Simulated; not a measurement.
WO:
```yaml
crystal:
  lattice:
    - [4.11882, 0.00000, 0.00000]
    - [0.00000, 4.11882, 0.00000]
    - [0.00000, 0.00000, 4.11882]
  atoms:
    - { symbol: W, position: [0.00000, 0.50000, 0.50000] }
    - { symbol: W, position: [0.50000, 0.00000, 0.50000] }
    - { symbol: W, position: [0.50000, 0.50000, 0.00000] }
    - { symbol: O, position: [0.50000, 0.00000, 0.00000] }
    - { symbol: O, position: [0.00000, 0.50000, 0.00000] }
    - { symbol: O, position: [0.00000, 0.00000, 0.50000] }
```
The run is spin-polarised and ferromagnetic, with about 0.28 μB on each W and 0.04 μB on each O, all parallel.

Relaxed with r²SCAN. Special points in fractions of this cell's reciprocal vectors: Γ (0.000, 0.000, 0.000); X (0.000, 0.500, 0.000); M (0.500, 0.500, 0.000); R (0.500, 0.500, 0.500).

### Question
List the band energies nearest the Fermi level at these points for plane-wave PAW r²SCAN.

### Answer
In eV from the Fermi level; about four levels below and three above (degenerate sets whole), none deeper than 8.9 eV; points with the same levels are listed once.

| k | below | above |
|---|---|---|
| Γ ↑ | -5.15 -5.15 -5.15 -0.89 -0.89 -0.89 | 0.97 0.97 1.96 |
| X ↑ | -1.90 -1.01 -0.74 -0.74 | 1.25 1.25 1.49 |
| M ↑ | -2.96 -2.96 0.00 0.00 | 0.17 0.18 0.18 |
| R ↑ | -3.87 -3.87 -3.87 -0.78 | 1.27 1.55 1.55 |
| Γ ↓ | -4.91 -4.91 -4.91 -0.33 -0.33 -0.33 | 1.08 1.08 2.00 |
| X ↓ | -1.31 -0.94 -0.41 -0.41 | 1.63 1.69 1.69 |
| M ↓ | -3.88 -3.61 -2.85 -2.85 | 0.19 0.19 0.38 |
| R ↓ | -3.74 -3.74 -3.74 -0.77 | 1.79 1.85 1.85 1.85 |

Space group Pm-3m. The start of the workflow was typed in or built on a structure type; neither database checked (COD, Materials Project) lists it. Its standing as an ambient phase is unchecked. The cell was relaxed with r²SCAN under the symmetry of its start; its stability against distortions is not shown here. The final state is ferromagnetic, the only order run, not a proven ground state. Its moment is not converged with the k-mesh (1.38 μB per cell at 8×8×8, 0.95 μB at the 10×10×10 used here), so the splittings between ↑ and ↓ levels are rough. Other orbital occupations within this spin state were not tried. No Hubbard U is applied. Scalar-relativistic: spin–orbit coupling is off unless named, which matters more the heavier the elements.

Potentials: the earlier of the program's two PAW sets. The files were generated under PBE; for other functionals the program regenerates the frozen cores, and for LDA and PBEsol the local potential too.
